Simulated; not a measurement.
PbSe:
```yaml
crystal:
  lattice:
    - [0.00000, 3.10892, 3.10892]
    - [3.10892, 0.00000, 3.10892]
    - [3.10892, 3.10892, 0.00000]
  atoms:
    - { symbol: Pb, position: [0.00000, 0.00000, 0.00000] }
    - { symbol: Se, position: [0.50000, 0.50000, 0.50000] }
```

Relaxed with PBE.

Problem. Give charges and volumes of the independent atoms from Bader basins, plane-wave PAW PBE.

Solution. 

```json
[
 {"atom": "Pb1", "Bader charge (e)": "+0.89", "Bader volume (Å³)": "27.0"},
 {"atom": "Se2", "Bader charge (e)": "-0.89", "Bader volume (Å³)": "33.1"}
]
```

Space group Fm-3m (rock salt). Symmetry was held in the PBE relaxation; of distortions, only those at the zone centre were tested. Spin–orbit coupling is left out wherever it is not named.

Potentials: the later of the program's two PAW sets.
